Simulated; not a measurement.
# A decomposition energy, worked out: Sn2Te3O

All numbers below come from DFT PBE, scalar-relativistic, plane waves, PAW. Settings: cutoff 420 eV, Γ-centred meshes spaced at most about 0.3 Å⁻¹, and about 0.25 Å⁻¹ or finer for metals (2π included), Gaussian smearing. No spin polarisation.

Formation energies are uncorrected and refer to the elements' standard structures at the same level (O₂ as a molecule). The references include grey tin.

These are static total energies at zero pressure. Weakly bound directions are ill-defined at this level, which has no dispersion term (Sn2Te3O P4mm). These runs have no spin–orbit coupling, which can matter for Te. The reference form of Te is held partly by dispersion forces, which this level lacks.

A trial structure of Sn2Te3O (reached from: Zr2As3S type (P4mm); relaxed: space group P4mm (No. 99), a = 4.261 Å, c = 10.154 Å) has a formation energy of -0.244 eV/atom. It holds Te–Te nets (shortest 3.01 Å). At its composition the lowest mixture among the elements and 13 reference phases computed alike (others may be missing) consists of these:

| phase | source | ΔE_f (eV/atom) |
| --- | --- | --- |
| Te (solid) | element | 0.000 |
| SnO2 (P4_2/mnm) | Materials Project | -1.612 |
| SnTe (Fm-3m) | Materials Project | -0.288 |

Question: Write the balanced decomposition and find its energy per atom, per formula unit and per mole of formula units.

Answer: Balancing Sn, Te and O gives 2 Sn2Te3O → 3 Te + SnO2 + 3 SnTe. The left side holds 12 atoms, and the products take 3/12 (Te), 3/12 (SnO2) and 6/12 (SnTe) of them. The mixture therefore lies at 3/12 × (0.000) + 3/12 × (-1.612) + 6/12 × (-0.288) = -0.547 eV/atom. The reaction energy is -0.547 − (-0.244) = -0.303 eV/atom. Times 6 atoms that is -1.818 eV per Sn2Te3O, and times 96.485 it is -175 kJ per mole of Sn2Te3O. Decomposition is downhill, so the trial structure is unstable against this mixture.
